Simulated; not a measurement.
An input:

Input:
```yaml
crystal:
  lattice:
    - [0.0, 2.299779503, 2.299779503]
    - [2.299779503, 0.0, 2.299779503]
    - [2.299779503, 2.299779503, 0.0]
  atoms:
    - { symbol: Ce, position: [0.0, 0.0, 0.0] }
kpoints:
  mp_grid: { grid: [15, 15, 15] }
basis: { xc_grid: 2 }
hamiltonian:
  xc: pbe
  dispersion: d3bj
  pseudopotentials: { kind: paw }
scf:
  occupations: { method: gaussian, width: 0.1 }
relax:
  f_tol: 0.002
  max_steps: 60
  cell: { stress_tol: 0.008 }
output: { eigenvalues: true }
```

Q: How many symmetry operations and irreducible k-points will the run report?

A: 48 operations, 120 of 3375 k-points.

Q: With a cutoff of 420 eV, how many plane waves at Γ?

A: 531.

It took about 13 core-seconds (a rough figure) on shared server cores.

Space group Fm-3m (fcc (Cu type)). The PBE+D3(BJ) relaxation kept the symmetry of its start. No spin polarisation was allowed. The 4f shell is in the valence. No Hubbard U is applied. The pairwise dispersion correction was not fitted to metals. Spin–orbit coupling is left out wherever it is not named.

Potentials: the later of the program's two PAW sets.

The program is a plane-wave DFT code.
